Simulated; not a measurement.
## MnO2, first-principles data

MnO2:
```
CELL_PARAMETERS angstrom
      4.51954     0.00000     0.00000
      0.00000     2.84592     0.00000
      0.00000     0.00000     9.20907
ATOMIC_POSITIONS crystal
  Mn 0.02857 0.75000 0.63484
  Mn 0.97143 0.25000 0.36516
  Mn 0.52857 0.25000 0.86516
  Mn 0.47143 0.75000 0.13484
  O  0.31953 0.75000 0.77975
  O  0.68047 0.25000 0.22025
  O  0.81953 0.25000 0.72025
  O  0.18047 0.75000 0.27975
  O  0.71419 0.75000 0.96520
  O  0.28581 0.25000 0.03480
  O  0.21419 0.25000 0.53480
  O  0.78581 0.75000 0.46520
```
The run is spin-polarised; directions of the spins, atom by atom: ↑ ↑ ↓ ↓ 0 0 0 0 0 0 0 0.

Space group Pnma (No. 62); conventional cell a = 9.2091 Å, b = 2.8459 Å, c = 4.5195 Å, α = β = γ = 90.00°.

Method: plane-wave PAW r²SCAN. Geometry: relaxed at this level of theory. Other levels are named where they apply.

### Cell and energy

```json
{
 "volume_per_atom": "9.87 Å³",
 "density": "4.88 g/cm³",
 "Formation energy from the elements (no fitted shifts)": "-1.97 eV/atom"
}
```

### Electronic structure

```json
{
  "band_gap": "1.42 eV (smallest direct gap 1.42 eV)",
  "valence_band_maximum": "at Y2 (k = 0.500, 0.000, 0.000 in fractions of the reciprocal vectors)",
  "conduction_band_minimum": "off the standard path, at k = (0.495, 0.000, -0.099) in fractions of the reciprocal vectors"
}
```

### Magnetism

```json
{
  "magnetic_order": "antiferromagnetic",
  "net_moment": "0.00 μB per atom"
}
```

### Mechanics

```json
{
  "Bulk modulus (Birch–Murnaghan fit)": "134 GPa",
  "Pressure derivative B′": "3.2"
}
```

### Charges

```json
{
  "bader_charges": "Mn +2.00, O -1.04 to -0.96 e"
}
```

The workflow started from a Materials Project entry (that database holds measured and hypothetical structures alike); the Crystallography Open Database files this formula in space group No. 62, but the cells were not matched. It is not the phase usual at ambient conditions (space group No. 136). The cell was relaxed with r²SCAN under the symmetry of its start, as lowered by the spin order; whether a distortion lowers the energy is not shown. Spin order of the final state: antiferromagnetic, chosen from 4 collinear starts compared on coarse meshes (ties went to the first, and starts can fall back to one state), not a proven ground state. Other orbital occupations within this spin state were not tried. No Hubbard U is applied. Point labels and valley counts follow the cell and symmetry of the run, lower than the named group. The references are the lowest solids computed at this level, not always the standard phases (solids in place of the gases). The manganese reference at this level is a Cmcm phase, not α-Mn.

Potentials: the later of the program's two PAW sets.
